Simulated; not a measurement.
MgF$_{2}$:
```
CELL_PARAMETERS angstrom
      4.62226     0.00000     0.00000
      0.00000     4.62226     0.00000
      0.00000     0.00000     3.04641
ATOMIC_POSITIONS crystal
  Mg 0.00000 0.00000 0.00000
  Mg 0.50000 0.50000 0.50000
  F  0.30298 0.30298 0.00000
  F  0.19702 0.80298 0.50000
  F  0.69702 0.69702 0.00000
  F  0.80298 0.19702 0.50000
```

This is the r²SCAN-relaxed structure.

**Question.** All from r²SCAN (plane waves, PAW), unless another level is named. Predict the Bader charges.

**Answer.** Mg +1.80, F -0.90 e.

Space group P4_2/mnm (rutile). Symmetry was held in the r²SCAN relaxation.

Potentials: the later of the program's two PAW sets.
